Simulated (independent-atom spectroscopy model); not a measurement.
## Nb₂Co₁₂P₇: electron backscattering and penetration

Material: Nb₂Co₁₂P₇, density 7.826 g/cm³ (from a DFT-relaxed cell). Monte Carlo simulation with 6000 electron tracks, free-atom Dirac elastic cross sections and the Joy-Luo stopping power; no straggling, secondaries or channelling.

Input settings:

```yaml
task: "sem"
elements: ["Nb", "Co", "P"]
counts: [2, 12, 7]
density: 7.826   # g/cm^3
beam_energy: [10, 20, 30]   # keV
tilt: 0   # deg
```

Beam tilt 0° from the normal.

```csv
beam (keV),backscatter coefficient,mean exit energy / beam energy,depth holding 99 % of tracks (nm),median deposition depth (nm),radius holding 90 % of exits (nm)
10,0.27,0.69,360,120,200
20,0.28,0.68,1200,380,670
30,0.28,0.68,2300,740,1300
```

Run: 2.0 s of CPU time on 1 thread of Intel(R) Xeon(R) Processor @ 2.60GHz (shared host), peak memory 0.87 GiB.
